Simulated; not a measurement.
An input:

Input:
```yaml
crystal:
  lattice:
    - [0.0, 1.785, 1.785]
    - [1.785, 0.0, 1.785]
    - [1.785, 1.785, 0.0]
  atoms:
    - { symbol: C, position: [0.5, 0.5, 0.5] }
    - { symbol: C, position: [0.75, 0.75, 0.75] }
kpoints:
  mp_grid: { grid: [11, 11, 11] }
basis: { xc_grid: 2 }
hamiltonian:
  xc: pbesol
  pseudopotentials: { kind: paw }
scf:
  occupations: { method: gaussian, width: 0.05 }
relax:
  f_tol: 0.02
  max_steps: 150
  cell: {}
output: { eigenvalues: true }
```

Problem. How many symmetry operations and irreducible k-points will the run report?

Solution. 48 operations, 56 of 1331 k-points.

Problem. With a cutoff of 420 eV, how many plane waves at Γ?

Solution. 229.

It took about 4 core-seconds (a rough figure) on shared server cores.

Space group Fd-3m (diamond). The PBEsol relaxation kept the symmetry of its start.

Potentials: the later of the program's two PAW sets.

The program is a plane-wave DFT code.
